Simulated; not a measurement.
Crystals of one structure type (zinc blende), relaxed and computed with DFT-LDA with PAW potentials.

```json
[
 {"crystal": "BN", "a (Å)": "3.580", "gap (eV)": "4.39", "highest Γ mode, no LO–TO term (cm⁻¹)": "1067", "Θ_D (K)": "1930", "B₀ by P(V) fit (GPa)": "401", "electron conductivity mass (mₑ)": "0.38"},
 {"crystal": "AlN", "a (Å)": "(withheld)", "gap (eV)": "(withheld)", "highest Γ mode, no LO–TO term (cm⁻¹)": "(withheld)", "Θ_D (K)": "(withheld)", "B₀ by P(V) fit (GPa)": "(withheld)", "electron conductivity mass (mₑ)": "(withheld)"},
 {"crystal": "AlP", "a (Å)": "5.434", "gap (eV)": "1.42", "highest Γ mode, no LO–TO term (cm⁻¹)": "440", "Θ_D (K)": "541", "B₀ by P(V) fit (GPa)": "89.9", "electron conductivity mass (mₑ)": "0.31"},
 {"crystal": "GaN", "a (Å)": "4.455", "gap (eV)": "1.96", "highest Γ mode, no LO–TO term (cm⁻¹)": "553", "Θ_D (K)": "628", "B₀ by P(V) fit (GPa)": "202", "electron conductivity mass (mₑ)": "0.18"},
 {"crystal": "AlAs", "a (Å)": "5.629", "gap (eV)": "1.32", "highest Γ mode, no LO–TO term (cm⁻¹)": "358", "Θ_D (K)": "388", "B₀ by P(V) fit (GPa)": "75.4", "electron conductivity mass (mₑ)": "0.31"}
]
```

**Question.** Fill in the missing entries.

**Answer.** 
- AlN, a (Å): 4.342
- AlN, gap (eV): 3.25
- AlN, highest Γ mode, no LO–TO term (cm⁻¹): 665
- AlN, Θ_D (K): 931
- AlN, B₀ by P(V) fit (GPa): 210
- AlN, electron conductivity mass (mₑ): 0.37

All cells were relaxed under the symmetry of their starts (and spin orders); stability against distortions was not tested throughout. Spin–orbit coupling is left out wherever it is not named.

Potentials: the earlier of the program's two PAW sets. The files were generated under PBE; for other functionals the program regenerates the frozen cores, and for LDA and PBEsol the local potential too.
